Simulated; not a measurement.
Unnamed-code input:

Unnamed-code input:
```yaml
crystal:
  lattice:
    - [4.8673637926, 0.0, 0.0]
    - [0.0, 4.8673637926, 0.0]
    - [0.0, 0.0, 3.2570990764]
  atoms:
    - { symbol: Zr, position: [0.0, 0.0, 0.0] }
    - { symbol: Zr, position: [0.5, 0.5, 0.5] }
    - { symbol: O, position: [0.3057441685, 0.3057441685, 0.0] }
    - { symbol: O, position: [0.8057441685, 0.1942558315, 0.5] }
    - { symbol: O, position: [0.1942558315, 0.8057441685, 0.5] }
    - { symbol: O, position: [0.6942558315, 0.6942558315, 0.0] }
kpoints:
  mp_grid: { grid: [6, 6, 9] }
hamiltonian:
  xc: r2scan
  pseudopotentials: { kind: paw }
scf:
  occupations: { method: gaussian, width: 0.01 }
relax:
  f_tol: 0.002
  max_steps: 60
  cell: { stress_tol: 0.015 }
output: { eigenvalues: true }
```

Output (shortened):

```
Relaxation: its limit of steps is 60 (relax.max_steps)
Pseudopotentials: kind: paw
Pseudopotential: Zr, paw, valence charge 12
Pseudopotential: O, paw, valence charge 6
Functional definition: r2SCAN
Crystal: 6 atoms, lattice volume = 77.165 Å³
Basis set: ecut = 500 eV, 1947 PW (Γ), exchange–correlation on 144×144×96 points (64 copies of the dense FFT grid, shifted against one another)
Bands: 30, of which v1, the nominal top of the filled ones, is band 24 counted from 1 (23 counted from 0)
Symmetry: 16 space group operations
Space group: P42/mnm (ITA 136), of the structure as read, at distance tolerance 4.3e-5 Å
k-points: 50 of 324
PAW frozen core: Zr, regenerated for the run's functional
PAW frozen core: O, regenerated for the run's functional
Initial wavefunctions: pseudopotential atomic-orbital guess
Eigensolver: davidson
Functional: x = r2scan, c = r2scan; τ floored in thin density (d = 2e-4 eV/Å³)
all-band conjugate gradients solve this SCF's bands
SCF 1 converged in 7 iterations: F = -10676.084639 eV  dr2 = 3.42e-8
relax step   1: F+E_penalty+E_count = -10676.08463907 eV  Δ(F+E_penalty+E_count) = +0.000e0 eV  max|allowed force component| = 2.534e-3 eV/Å  Δτ_max = 0.0000 Å  P = +0.037 GPa  Ω = 77.165 Å³  (7 SCF iters, dr2 threshold 1.00e-7 eV, accepted)
density extrapolation: transplant  |δρ|_rms = 5.163e-2 e/Å³  SAD shift = 4.046e-4 e/Å³
Crystal: 6 atoms, lattice volume = 77.182 Å³
Initial density: handed on by an earlier stage of this run
Initial wavefunctions: those handed on with the density
SCF 2 converged in 4 iterations: F = -10676.084630 eV  dr2 = 1.22e-9
relax step   2: F+E_penalty+E_count = -10676.08462990 eV  Δ(F+E_penalty+E_count) = +9.171e-6 eV  max|allowed force component| = 3.824e-4 eV/Å  Δτ_max = 0.0002 Å  P = -0.010 GPa  Ω = 77.182 Å³  energy of the carried Pulay correction = -1.180e-5 eV  (4 SCF …
density extrapolation: transplant  |δρ|_rms = 5.162e-2 e/Å³  SAD shift = 8.904e-5 e/Å³
Crystal: 6 atoms, lattice volume = 77.181 Å³
SCF 3 converged in 3 iterations: F = -10676.084631 eV  dr2 = 1.09e-9
relax step   3: F+E_penalty+E_count = -10676.08463095 eV  Δ(F+E_penalty+E_count) = -1.053e-6 eV  max|allowed force component| = 5.373e-4 eV/Å  Δτ_max = 0.0000 Å  P = -0.004 GPa  Ω = 77.181 Å³  energy of the carried Pulay correction = -1.132e-5 eV  (3 SCF …
Crystal: 6 atoms, lattice volume = 77.181 Å³
Initial wavefunctions: pseudopotential atomic-orbital guess (no wavefunctions were taken with the density)
SCF 4 converged in 4 iterations: F = -10676.084640 eV  dr2 = 1.76e-12
relax step   4: F+E_penalty+E_count = -10676.08463991 eV  Δ(F+E_penalty+E_count) = -8.959e-6 eV  max|allowed force component| = 5.389e-4 eV/Å  Δτ_max = 0.0000 Å  P = -0.004 GPa  Ω = 77.181 Å³  stress off target by 7.26e-3 GPa  SCF on the basis re-selected at …
SCF converged after 4 iterations
Stability not checked: this state was not tested for a lower state beside it, because too few of the mixer's solves of this state at the end of the SCF gave a …
Free energy (F): -10676.084640 eV
Harris-Foulkes:  -10676.084640 eV  (|F-HF|=7.28e-12)
Internal energy: -10676.084640 eV  (E = F + TS)
E sigma→0 (E₀):  -10676.084640 eV
Fermi energy:    10.742994 eV
--- Per-component energies (eV) ---
  E_band       = -292.949913
  E_kinetic    = 1375.059934
  E_local      = -2774.215997  (includes V_loc(G=0)·N_el)
  E_nonlocal   = 338.415302
  E_hartree    = 935.783338
  E_xc         = -609.377655
  E_vxc        = -850.971258  (∫ρ·V_xc dr)
  E_paw        = -6578.847703  (= ΣΔE_a)
  E_vpaw       = -305.181378  (= ΣTr[D̂ρ^β])
  E_aug_tail   = 0.004105  (compensation charges beyond the density's cutoff)
  E_vtau       = 52.372730  (kinetic-family band-sum trace: ∫τ·v_τ [+ j·A + Jᵃ·Aᵃ] dr)
  E_ewald      = -3362.448716
  E_core_change = -0.457247  (= ΣΔE_core)
  E_smearing   =  0.000000  (= −TS)
  E_closure    =  0.000000  (closes the sum)
  Σ components = -10676.084640   (vs F -10676.084640, Δ=0.00e0)
--- Forces (eV/Å), atoms counted from 1 ---
  atom   1  Zr     0.00000000     0.00000000     0.00000000
  atom   2  Zr     0.00000000     0.00000000     0.00000000
  atom   3  O      0.00053885     0.00053885     0.00000000
  atom   4  O      0.00053885    -0.00053885     0.00000000
  atom   5  O     -0.00053885     0.00053885     0.00000000
  atom   6  O     -0.00053885    -0.00053885     0.00000000
  max |Σ_I F_I| component: 8.67e-19 eV/Å
--- Stress (GPa, compression-positive) ---
       -0.002727       0.000000       0.000000
        0.000000      -0.002727       0.000000
        0.000000       0.000000      -0.007262
  P = ⅓ Tr σ = -0.0042 GPa (-0.042 kbar)
  The stress holds the Pulay correction. Without it, at fixed plane waves, as pw.x and ABINIT print it: P = -0.1151 GPa
  The stress includes an estimate of the error left by incomplete SCF convergence (largest component  0.0000 GPa …
--- Band table (eV; the first three rows and the last of 50) ---
  k-point 0: bands = ["-40.4339", "-40.3985", "-18.1823", "-18.1823", "-17.6932", "-17.6932", "-17.5704", "-17.4860", "-9.4682", "-9.0501", "-7.6689", "-7.6689", "3.6864", "3.8038", "4.4805", "5.0960", "5.0960", "6.9932", "6.9932", "7.1634", "7.8991", …
  k-point 1: bands = ["-40.4268", "-40.3935", "-18.1494", "-18.1494", "-17.6912", "-17.6912", "-17.6786", "-17.6027", "-9.3123", "-8.9202", "-7.7785", "-7.7785", "3.8369", "3.9954", "4.6009", "5.1174", "5.1174", "6.8729", "7.1234", "7.1234", "7.5417", …
  k-point 2: bands = ["-40.4083", "-40.3810", "-18.0616", "-18.0616", "-17.9385", "-17.8825", "-17.6890", "-17.6890", "-8.9272", "-8.6079", "-8.0512", "-8.0512", "4.2238", "4.5015", "4.9543", "5.2140", "5.2140", "6.2205", "6.8032", "7.3476", "7.3476", …
  k-point 49: bands = ["-40.3653", "-40.3653", "-18.3682", "-18.3682", "-17.8649", "-17.8649", "-17.7224", "-17.7224", "-8.5950", "-8.5950", "-8.0871", "-8.0871", "4.8764", "4.8764", "5.2310", "5.2310", "5.6022", "5.6022", "6.7486", "6.7486", "7.5671", …
  band table: 30 of 30 bands, residual norms ≤ 1.0e-3 eV
--- Relaxed structure (3 steps of the walk, 3 accepted, 1 SCFs on fresh bases) ---
  F+E_penalty+E_count = -10676.08463991 eV   max|allowed force component| = 5.389e-4 eV/Å   (the final SCF, on the basis selected at the relaxed cell)
to start a new deck from the relaxed geometry:
  cell:  # Å, volume = 77.1810 Å³
    - [4.8677734486320015, 0.0, 0.0]
    - [0.0, 4.8677734486320015, 0.0]
    - [0.0, 0.0, 3.257241343467416]
  atoms:
    - { symbol: Zr, position: [0.0, 0.0, 0.0] }
    - { symbol: Zr, position: [0.5, 0.5, 0.5] }
    - { symbol: O, position: [0.30576744044343823, 0.30576744044343823, 0.0] }
    - { symbol: O, position: [0.8057674404434381, 0.1942325595565618, 0.5] }
    - { symbol: O, position: [0.1942325595565618, 0.8057674404434381, 0.5] }
    - { symbol: O, position: [0.6942325595565618, 0.6942325595565618, 0.0] }
```

Cost: very roughly 50 core-seconds on shared cores.

Space group P4_2/mnm (rutile). The cell is a constructed one: a structure type filled with these elements; the Crystallography Open Database copy checked does not list it. It is not the phase usual at ambient conditions (space group No. 14). Symmetry was held in the r²SCAN relaxation; whether a distortion lowers the energy is not shown. No spin polarisation was allowed. Spin–orbit coupling is left out wherever it is not named.

Potentials: the later of the program's two PAW sets.

The unnamed code is a plane-wave DFT program.
